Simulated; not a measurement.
GePd:
```yaml
crystal:
  lattice:
    - [3.11819, 0.00000, 0.00000]
    - [0.00000, 3.11819, 0.00000]
    - [0.00000, 0.00000, 3.11819]
  atoms:
    - { symbol: Pd, position: [0.00000, 0.00000, 0.00000] }
    - { symbol: Ge, position: [0.50000, 0.50000, 0.50000] }
```

Relaxed with PBEsol. Special points in fractions of this cell's reciprocal vectors: Γ (0.000, 0.000, 0.000); X (0.000, 0.500, 0.000); M (0.500, 0.500, 0.000); R (0.500, 0.500, 0.500).

Problem. List the band energies nearest the Fermi level at these points for PBEsol with spin–orbit coupling in a plane-wave PAW code.

Solution. In eV from the Fermi level; about four levels below and three above (degenerate sets whole), none deeper than 8.9 eV; points with the same levels are listed once.

```
k                                below                          above
-  -----------------------------------  -----------------------------
Γ  -2.61 -2.61 -2.61 -2.61 -2.33 -2.33  1.95 1.95 2.39 2.39 2.39 2.39
X              -2.43 -2.43 -1.19 -1.19            6.49 6.49 6.80 6.80
M              -1.71 -1.71 -0.34 -0.34            2.33 2.33 5.62 5.62
R              -1.66 -1.66 -1.66 -1.66  2.62 2.62 3.08 3.08 3.08 3.08
```

Space group Pm-3m (CsCl type). The cell is a constructed one: a structure type filled with these elements; neither database checked (COD, Materials Project) lists it. COD files the formula under space group No. 62. Whether it is the stable phase at ambient conditions was not checked. Symmetry was held in the PBEsol relaxation; its stability against distortions is not shown here. The run is not spin-polarised.

Potentials: the earlier of the program's two PAW sets. The files were generated under PBE; for other functionals the program regenerates the frozen cores, and for LDA and PBEsol the local potential too.
